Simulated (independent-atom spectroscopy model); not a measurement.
**Ion backscattering of Cs₂NaTlBr₆**

Material: Cs₂NaTlBr₆, density 4.258 g/cm³ (from a DFT-relaxed cell). Calculated for a thin film: kinematic factor at the mean atomic weight, Rutherford cross section in the laboratory frame with L'Ecuyer screening, area = atoms × cross section. Energy loss, isotope splitting and nuclear resonances are left out, resolution is ideal, and atoms about as light as the ion give no peak.

Input settings:

```yaml
task: "rbs"
elements: ["Cs", "Na", "Tl", "Br"]
counts: [2, 1, 1, 6]
density: 4.258   # g/cm^3
ion: "He"
ion_energy: 2.3   # MeV
scattering_angle: 160   # deg
```

Conditions: 2.3 MeV ⁴He ions, scattering angle 160°.

```
energy (keV)  assignment  relative intensity  kinematic factor  cross section (b/sr)
        1162          Na                 1.6            0.5053                 0.119
        1893          Br               100.0            0.8232                  1.26
        2046          Cs                82.2            0.8897                  3.12
        2132          Tl                88.7            0.9268                  6.73
```

Q: How do the shares of the listed intensity compare with the atomic fractions?

A: Br: 36.7 % of the intensity, 60.0 % of the atoms; Tl: 32.6 % of the intensity, 10.0 % of the atoms; Cs: 30.2 % of the intensity, 20.0 % of the atoms; Na: 0.6 % of the intensity, 10.0 % of the atoms. The Rutherford cross section grows roughly as Z².
